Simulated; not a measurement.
Ga$_{2}$Se$_{3}$ in space group Cc (No. 9; Pearson symbol mS20), plane-wave PAW PBE, all energies at zero smearing, with the estimated change up to a 700 eV cutoff added, with one set of potentials and settings (totals compare only within such a set). Cell of 10 atoms (4 Ga, 6 Se): -47952.527 eV.

```csv
element,reference phase,E (eV/atom)
Ga,"Cmce, 4 atoms in the cell",-3783.0259
Se,"P3_121, 3 atoms in the cell",-5469.0896
```

Formation energy per atom, worked out: (-47952.527 − 4×(-3783.0259) − 6×(-5469.0896))/10 = -0.589 eV/atom (-57 kJ per mol of atoms), at 0 K, without zero-point energy or fitted corrections.

The workflow started from a Materials Project entry (that database holds measured and hypothetical structures alike); the Crystallography Open Database files this formula in space group No. 9, but the cells were not matched. Whether it is the stable phase at ambient conditions was not checked. Symmetry was held in the PBE relaxation; its stability against distortions is not shown here. The references are the lowest solids computed at this level, not always the standard phases.

Potentials: the earlier of the program's two PAW sets.
